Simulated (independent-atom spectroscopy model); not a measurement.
Calculated thin-foil intensities (RBEB ionisation, xraylib yields and rates) for an ideal detector. Only a fixed set of main lines is modelled (Kα, Kβ; from Sc Lℓ, Lη, Lα, Lβ1-4,6,15, Lγ1-3; from Gd Mα and Mβ, which are rough), and Siegbahn partners within 80 eV are merged at their weighted mean. Lines under 0.5 % are left out. Conditions: 300 keV beam, spectrum up to 10 keV.

Q: Which composition gives this spectrum?

```
energy (keV)  relative intensity
       2.195                27.5
       2.281                14.7
       2.503                0.68
       2.622               100.0
       2.816                 8.1
       2.838                18.3
       2.990                 6.8
       3.062                 1.6
       3.172                 1.5
       3.329                0.57
       3.795                 1.3
       4.285                32.7
       4.620                14.7
       4.690                 5.8
       4.935                 5.0
       5.281                 2.3
       5.549                 1.3
       8.722                0.97
       9.899                 1.9
       9.989                17.0
```

In this model the signal per atom, relative to the largest, is 1.00 for the peak at 2.195, 0.665 for the peak at 2.838, 0.607 for the peak at 2.622, 0.596 for the peak at 4.285.

A. Cs₂Hg₂PdCl₅
B. Cs₂Hg₂PdCl₆
C. Cs₂Hg₂PdCl₄
D. Cs₂HgPdCl₆

A: D. Assignments: 2.195 Hg Mα1,2, 2.281 Hg Mβ, 2.503 Pd Lℓ, 2.622 Cl Kα1,2, 2.816 Cl Kβ1,3, 2.838 Pd Lα1,2, 2.990 Pd Lβ1, 3.062 Pd Lβ3,4, 3.172 Pd Lβ2,15, 3.329 Pd Lγ1, 3.795 Cs Lℓ, 4.285 Cs Lα1,2, 4.620 Cs Lβ1, 4.690 Cs Lβ3,4, 4.935 Cs Lβ2,15, 5.281 Cs Lγ1, 5.549 Cs Lγ2,3, 8.722 Hg Lℓ, 9.899 Hg Lα2, 9.989 Hg Lα1. Intensity over signal per atom gives Hg 27.5/1.00 ≈ 27, Pd 18.3/0.665 ≈ 27, Cl 100.0/0.607 ≈ 160, Cs 32.7/0.596 ≈ 55, in the ratio 1 : 1 : 6 : 2.
